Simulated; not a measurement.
A run. Input:

Input:
```yaml
crystal:
  lattice:
    - [3.7532143268, 0.0, 0.0]
    - [0.0, 3.7532143268, 0.0]
    - [0.0, 0.0, 3.7532143268]
  atoms:
    - { symbol: Zn, position: [0.0, 0.0, 0.0] }
    - { symbol: La, position: [0.5, 0.5, 0.5] }
kpoints:
  mp_grid: { grid: [11, 11, 11] }
  band_path:
    path:
      - [[0.0, 0.0, 0.0], [0.0, 0.5, 0.0], [0.5, 0.5, 0.0], [0.0, 0.0, 0.0], [0.5, 0.5, 0.5], [0.0, 0.5, 0.0]]  # Γ-X-M-Γ-R-X
      - [[0.5, 0.5, 0.5], [0.5, 0.5, 0.0]]  # R-M
    npoints: 18
hamiltonian:
  xc: r2scan
  pseudopotentials: { kind: paw }
scf:
  n_extra_bands: 8
  convergence: { dr2_threshold: 0.0000000001 }
  occupations: { method: gaussian, width: 0.1 }
checkpoint: { write: metal.run }
output:
  forces: true
  stress: true
  eigenvalues: true
  cutoff_correction: 700 eV
  dos:
    e_range: [-15.0, 12.0]
    de: 0.05
    nscf_kmesh: { grid: [17, 17, 17] }
    projected: { site_lists: { cell: [La, Zn] } }
```

Output (shortened):

```
La: projections on atomic orbitals take those of the free atom [Kr 4d10] 4f0 5s2 5p6 5d1 6s2, of charge +0.00 (hamiltonian.pseudopotentials.projection_atoms) …
Pseudopotential: Zn, paw, valence charge 12
Pseudopotential: La, paw, valence charge 11
Functional definition: r2SCAN
Crystal: 2 atoms, lattice volume = 52.870 Å³
Basis set: ecut = 500 eV, 1357 PW (Γ), exchange–correlation on 120×120×120 points (64 copies of the dense FFT grid, shifted against one another)
Bands: 20, of which v1, the nominal top of the filled ones, is band 12 counted from 1 (11 counted from 0)
Symmetry: 48 space group operations
Space group: Pm-3m (ITA 221), of the structure as read, at distance tolerance 3.8e-5 Å
k-points: 56 of 1331
SCF iter   1: F=—  HF=-9590.969102 eV  |F-HF|=—  |Δ(HF+E_count)|=         —  Δρ=1.36e-2  dr2=9.86e-2  dr2_τ=2.53e-3  ethr=1.77e-3  ⟨swp⟩=5.1  Hψ=4892  notcnv=0
preconditioner: auto → Kerker (q_TF=auto, 2.375 Å⁻¹)
SCF iter   2: F=—  HF=-9591.015949 eV  |F-HF|=—  |Δ(HF+E_count)|=   4.68e-2  Δρ=4.36e-3  dr2=1.92e-2  dr2_τ=4.39e-4  ethr=4.29e-4  ⟨swp⟩=2.0  Hψ=2359  notcnv=0  defer=105
SCF iter   3: F=—  HF=-9591.010574 eV  |F-HF|=—  |Δ(HF+E_count)|=   5.38e-3  Δρ=3.29e-3  dr2=1.21e-2  dr2_τ=9.48e-5  ethr=8.35e-5  ⟨swp⟩=2.0  Hψ=1926  notcnv=0  defer=105
SCF iter   4: F=—  HF=-9591.008114 eV  |F-HF|=—  |Δ(HF+E_count)|=   2.46e-3  Δρ=1.01e-3  dr2=5.24e-4  dr2_τ=1.50e-5  ethr=5.27e-5  ⟨swp⟩=2.9  Hψ=1993  notcnv=0  defer=105
SCF iter   5: F=—  HF=-9591.008240 eV  |F-HF|=—  |Δ(HF+E_count)|=   1.26e-4  Δρ=4.11e-4  dr2=1.37e-4  dr2_τ=3.19e-7  ethr=2.28e-6  ⟨swp⟩=2.0  Hψ=2446  notcnv=0  defer=106
SCF iter   6: F=—  HF=-9591.008243 eV  |F-HF|=—  |Δ(HF+E_count)|=   3.14e-6  Δρ=7.34e-5  dr2=3.89e-6  dr2_τ=1.11e-7  ethr=5.97e-7  ⟨swp⟩=2.2  Hψ=1628  notcnv=0  defer=106
SCF iter   7: F=—  HF=-9591.008247 eV  |F-HF|=—  |Δ(HF+E_count)|=   3.86e-6  Δρ=4.70e-5  dr2=2.09e-6  dr2_τ=1.58e-8  ethr=1.69e-8  ⟨swp⟩=2.0  Hψ=1664  notcnv=0  defer=106
SCF iter   8: F=—  HF=-9591.008247 eV  |F-HF|=—  |Δ(HF+E_count)|=   1.03e-7  Δρ=1.52e-5  dr2=2.20e-7  dr2_τ=7.42e-10  ethr=9.10e-9  ⟨swp⟩=2.0  Hψ=1158  notcnv=0  defer=106
SCF iter  10: F=-9591.008247 eV  HF=-9591.008247 eV  |F-HF|=3.09e-11  |Δ(HF+E_count)|=   1.54e-9  Δρ=2.59e-7  dr2=3.45e-11  dr2_τ=1.15e-12  ethr=1.00e-12  ⟨swp⟩=8.5  Hψ=5501  notcnv=0
SCF 1 converged in 10 iterations: F = -9591.008247 eV  dr2 = 3.45e-11
NSCF: frozen V_eff on 110 k-points
NSCF: frozen V_eff on 165 k-points
SCF converged after 10 iterations
Free energy (F): -9591.008247 eV
Harris-Foulkes:  -9591.008247 eV  (|F-HF|=3.09e-11)
Internal energy: -9590.997551 eV  (E = F + TS)
E sigma→0 (E₀):  -9591.002899 eV
Entropy (-TS):   -0.010696 eV (-5.348 meV/atom)
Estimated correction to a cutoff of 700 eV: -0.001744 eV
Fermi energy:    10.812951 eV
--- Per-component energies (eV) ---
  E_band       = -6.579917
  E_kinetic    = 322.129506
  E_local      = -2096.519593  (includes V_loc(G=0)·N_el)
  E_nonlocal   = 705.816116
  E_hartree    = 864.453041
  E_xc         = -256.295046
  E_vxc        = -214.669546  (∫ρ·V_xc dr)
  E_paw        = -7281.995146  (= ΣΔE_a)
  E_vpaw       = -463.761676  (= ΣTr[D̂ρ^β])
  E_aug_tail   = -0.000035  (compensation charges beyond the density's cutoff)
  E_vtau       = 11.519287  (kinetic-family band-sum trace: ∫τ·v_τ [+ j·A + Jᵃ·Aᵃ] dr)
  E_ewald      = -1848.472288
  E_core_change = -0.114106  (= ΣΔE_core)
  E_smearing   = -0.010696  (= −TS)
  E_closure    = 0.000000  (closes the sum)
  Σ components = -9591.008247   (vs F -9591.008247, Δ=0.00e0)
  [band-id]    e_kinetic+e_local+e_nonlocal+2·e_hartree+e_vxc+e_vpaw+e_augmentation_tail+e_vtau = -6.579859   (vs E_band -6.579917, Δ=5.74e-5)
--- Forces (eV/Å), atoms counted from 1 ---
  atom   1  Zn     0.00000000     0.00000000     0.00000000
  atom   2  La     0.00000000     0.00000000     0.00000000
  max |Σ_I F_I| component: 0.0 eV/Å
--- Stress (GPa, compression-positive) ---
       -0.000313       0.000000       0.000000
        0.000000      -0.000313       0.000000
        0.000000       0.000000      -0.000313
  P = ⅓ Tr σ = -0.0003 GPa (-0.003 kbar)
--- Band table (eV; the first three rows and the last of 56) ---
  k-point 0: bands = ["-23.2414", "-6.1843", "-6.1843", "-6.1843", "3.4737", "3.4737", "3.6367", "3.6367", "3.6367", "4.4282", "10.4562", "10.4562", "12.7643", "12.7643", "12.7643", "12.9536", "12.9536", "12.9536", "13.2349", "15.5667"]
  k-point 1: bands = ["-23.2358", "-6.2578", "-6.1782", "-6.1782", "3.4776", "3.4896", "3.6365", "3.6365", "3.6376", "4.5664", "10.4918", "10.5184", "12.6823", "12.7449", "12.7449", "12.9359", "12.9580", "12.9580", "13.2298", "14.9321"]
  k-point 2: bands = ["-23.2206", "-6.4484", "-6.1618", "-6.1618", "3.4880", "3.5312", "3.6363", "3.6363", "3.6401", "4.9560", "10.5369", "10.5931", "12.5199", "12.6648", "12.6648", "12.8832", "12.9719", "12.9719", "13.2166", "14.1695"]
  k-point 55: bands = ["-23.0398", "-6.7363", "-6.7338", "-6.7338", "3.6199", "3.6292", "3.6292", "3.7406", "3.7406", "8.0654", "8.5942", "8.5942", "9.7716", "12.9853", "12.9853", "12.9908", "13.2484", "13.2564", "13.2564", "13.8776"]
```

Cost: roughly 18 core-seconds on shared cores.

The workflow started from an entry of the Crystallography Open Database (COD). Whether it is the stable phase at ambient conditions was not checked. The r²SCAN relaxation kept the symmetry of its start; whether a distortion lowers the energy is not shown. Spin–orbit coupling is left out wherever it is not named.

Potentials: the later of the program's two PAW sets.

The program is a plane-wave DFT code.
